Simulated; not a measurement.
MoN (rock salt, Fm-3m) under volume change, the unnamed program at the PBE level (PAW), scaled uniformly.

```tsv
V (Å³/atom)	E − E(relaxed) (meV/atom)	P (GPa)
9.266	[?]	[?]
9.572	42.1	23.34
9.877	[?]	[?]
10.183	0.0	0.02
10.488	8.8	-9.04
10.794	33.6	-16.72
11.099	71.8	-23.22
```

Task: What belongs in the gaps?

Result: 
- 9.266, E − E(relaxed) (meV/atom): 100.4
- 9.266, P (GPa): 38.24
- 9.877, E − E(relaxed) (meV/atom): 10.0
- 9.877, P (GPa): 10.72

Task: What does a third-order Birch–Murnaghan fit give for V₀, B₀ and B′?

Result: V₀ = 10.18 Å³/atom, B₀ = 327 GPa, B′ = 4.5.

The cell is a constructed one: a structure type filled with these elements; the Crystallography Open Database copy checked does not list it. COD files the formula under space group No. 186, so this cell is another polymorph or a model. Its standing as an ambient phase is unchecked. Symmetry was held in the PBE relaxation. At this level the phase is mechanically unstable. The run is not spin-polarised. Spin–orbit coupling is left out wherever it is not named.

Potentials: the later of the program's two PAW sets.
